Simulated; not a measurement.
Sr$_{2}$TaGaO$_{6}$: reading a single point

```
Sr Ga Ta O
1.0
     0.00000    5.58894    0.00000
     5.58894    0.00000    0.00000
     2.79447    2.79447   -3.95703
Sr Ga Ta O
2 1 1 6
Cartesian
  2.7945 5.5889 -1.9785
  5.5889 2.7945 -1.9785
  0.0000 0.0000 0.0000
  2.7945 2.7945 0.0000
  2.7945 2.7945 -1.9793
  5.5889 5.5889 -1.9777
  1.4928 1.3005 0.0000
  4.2884 1.4928 0.0000
  4.0961 4.2884 0.0000
  1.3005 4.0961 0.0000
```

Single point with r2SCAN, with U_eff = 4.38 eV on Ta d (all-electron-ortho-atomic projectors), no spin polarisation. Cutoff 500 eV, PAW datasets, 6×6×6 Γ-centred k mesh, methfessel-paxton filling (width 0.0334 eV).

(1) Metal or insulator? Give the gap.

(2) Which atom feels the largest force, and which way?

(3) What do density and ELF say about some of the short contacts?

(4) Is the cell too large or too small?

(5) What is the character of the valence top and the conduction bottom?

Origin: a database entry at a rescaled volume. 

Results:

(1) The gap is 4.85 eV, direct at the points sampled.

(2) The largest is on O7 (and as large on other atoms): 0.06 eV/Å, components (0.02, -0.06, 0.00). It makes 65° with the line to a nearest neighbour, Ga3 at 1.98 Å.

(3) Ga–O at 1.98 Å: least valence density 0.58 e/Å³ and ELF 0.23 there. Ta–O at 1.98 Å: least valence density 0.86 e/Å³ and ELF 0.24 there. Sr–O at 2.70 Å: least valence density 0.16 e/Å³ and ELF 0.07 there, a closed-shell (ionic or weak) contact. These are pseudo-fields; inside the PAW spheres they differ from the all-electron ones.

(4) The pressure is -0.5 GPa (compression positive), so with the atoms held at these fractions the cell would first shrink.

(5) Within 0.7 eV of the edges, the states project mainly on O p (97 %) below the gap and on Ta d (68 %) and O p (19 %) above it.

Time and hardware: the run behind this (10 atoms in its input) needed 42 s on one thread (processor not recorded). The program was a development build.
